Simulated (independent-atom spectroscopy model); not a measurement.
Simulated for a thin foil from relativistic binary-encounter-Bethe cross sections with tabulated yields, Coster-Kronig feeding and branching; no absorption or detector response. Only a fixed set of main lines is modelled (Kα, Kβ; from Sc Lℓ, Lη, Lα, Lβ1-4,6,15, Lγ1-3; from Gd Mα and Mβ, which are rough), and Siegbahn partners within 80 eV are merged at their weighted mean. Lines under 0.5 % are left out. Conditions: 80 keV beam, spectrum up to 40 keV.

Q: Which composition gives this spectrum?

| energy (keV) | relative intensity |
| --- | --- |
| 0.678 | 4.6 |
| 0.693 | 1.2 |
| 0.776 | 52.4 |
| 0.791 | 15.0 |
| 0.866 | 2.9 |
| 1.773 | 100.0 |
| 1.834 | 31.5 |
| 2.010 | 54.2 |
| 2.136 | 2.4 |
| 6.925 | 52.5 |
| 7.387 | 2.2 |
| 7.649 | 7.1 |
| 8.391 | 47.9 |
| 8.724 | 0.56 |
| 9.525 | 3.1 |
| 9.612 | 0.54 |
| 9.672 | 20.9 |
| 9.819 | 3.9 |
| 9.960 | 8.5 |
| 11.285 | 3.9 |
| 11.646 | 1.8 |

In this model the signal per atom, relative to the largest, is 0.525 for the peak at 6.925, 1.00 for the peak at 1.773, 0.542 for the peak at 2.010.

A. CoPW
B. Co₂P₂W₃
C. Co₃PW₂
D. Co₂P₂W

A: A. Assignments: 0.678 Co Lℓ, 0.693 Co Lη, 0.776 Co Lα1,2, 0.791 Co Lβ1, 0.866 Co Lβ3,4, 1.773 W Mα1,2, 1.834 W Mβ, 2.010 P Kα1,2, 2.136 P Kβ1,3, 6.925 Co Kα1,2, 7.387 W Lℓ, 7.649 Co Kβ1,3, 8.391 W Lα1,2, 8.724 W Lη, 9.525 W Lβ4, 9.612 W Lβ6, 9.672 W Lβ1, 9.819 W Lβ3, 9.960 W Lβ2,15, 11.285 W Lγ1, 11.646 W Lγ2,3. Intensity over signal per atom gives Co 52.5/0.525 ≈ 100, W 100.0/1.00 ≈ 100, P 54.2/0.542 ≈ 100, in the ratio 1 : 1 : 1.
